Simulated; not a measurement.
Al (fcc (Cu type), Fm-3m) at seven volumes, PBEsol (plane waves, PAW), scaled uniformly. One row is withheld.

| V (Å³/atom) | P (GPa) |
|---|---|
| 14.713 | ? |
| 15.198 | 5.89 |
| 15.683 | 2.69 |
| 16.168 | 0.00 |
| 16.653 | -2.27 |
| 17.138 | -4.20 |
| 17.623 | -5.82 |

Task: Fit the shown pressures and predict the withheld one.

Result: Third-order Birch–Murnaghan: P = (3/2)B₀(x^(7/2) − x^(5/2))[1 + (3/4)(B′ − 4)(x − 1)] with x = (V₀/V)^(2/3). Least squares on the six rows gives V₀ = 16.168 Å³/atom, B₀ = 82.43 GPa, B′ = 4.64. At V = 14.713, x = 1.0649 and P = 9.68 GPa. The run itself gave 9.69 GPa.

Symmetry was held in the PBEsol relaxation.

Potentials: the earlier of the program's two PAW sets. The files were generated under PBE; for other functionals the program regenerates the frozen cores, and for LDA and PBEsol the local potential too.
